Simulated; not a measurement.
A starting guess for TiSi:

```yaml
crystal:
  lattice:
    - [3.11282, 0.00000, 0.00000]
    - [0.00000, 3.11282, 0.00000]
    - [0.00000, 0.00000, 3.11282]
  atoms:
    - { symbol: Ti, position: [0.00000, 0.00000, 0.00000] }
    - { symbol: Si, position: [0.50000, 0.50000, 0.50000] }
```

Q: What pressure does DFT-PBE with PAW potentials find here?

A: -0.5 GPa.

Q: Cell and atoms are relaxed under the start's symmetry. What changes?

A: The volume shrinks by 0.4 % and the energy changes by 0 meV/atom; space group Pm-3m. Structure at the end of this first relaxation, on a coarse k-mesh:
```yaml
crystal:
  lattice:
    - [3.10905, 0.00000, 0.00000]
    - [0.00000, 3.10905, 0.00000]
    - [0.00000, 0.00000, 3.10905]
  atoms:
    - { symbol: Ti, position: [0.00000, 0.00000, 0.00000] }
    - { symbol: Si, position: [0.50000, 0.50000, 0.50000] }
```

The cell is a constructed one: a structure type filled with these elements; neither database checked (COD, Materials Project) lists it. COD files the formula under space group No. 25, so this cell is another polymorph or a model. Whether it is the stable phase at ambient conditions was not checked. The cell was relaxed with PBE under the symmetry of its start; its stability against distortions is not shown here. The run is not spin-polarised.

Potentials: the later of the program's two PAW sets.
